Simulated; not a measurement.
HfGeSe in space group P4/nmm (No. 129; Hf on 2c, Ge on 2a, Se on 2c), plane-wave PAW r²SCAN, all energies at zero smearing, with the estimated change up to a 700 eV cutoff added, with one set of potentials and settings (totals compare only within such a set). Cell of 6 atoms (2 Hf, 2 Ge, 2 Se): -51034.469 eV.

```csv
element,reference phase,E (eV/atom)
Hf,"P6_3/mmc, 2 atoms in the cell",-15733.0631
Ge,"Fd-3m, 2 atoms in the cell",-4302.9041
Se,"P3_121, 3 atoms in the cell",-5478.1269
```

Formation energy per atom, worked out: (-51034.469 − 2×(-15733.0631) − 2×(-4302.9041) − 2×(-5478.1269))/6 = -1.047 eV/atom (-101 kJ per mol of atoms), at 0 K, without zero-point energy or fitted corrections.

The workflow started from a Materials Project entry (that database holds measured and hypothetical structures alike); the Crystallography Open Database files this formula in space group No. 129, but the cells were not matched. Whether it is the stable phase at ambient conditions was not checked. The cell keeps a stress of up to 0.3 GPa. The cell was relaxed with r²SCAN under the symmetry of its start; whether a distortion lowers the energy is not shown. No spin polarisation was allowed. The references are the lowest solids computed at this level, not always the standard phases. Spin–orbit coupling is left out wherever it is not named.

Potentials: the later of the program's two PAW sets.
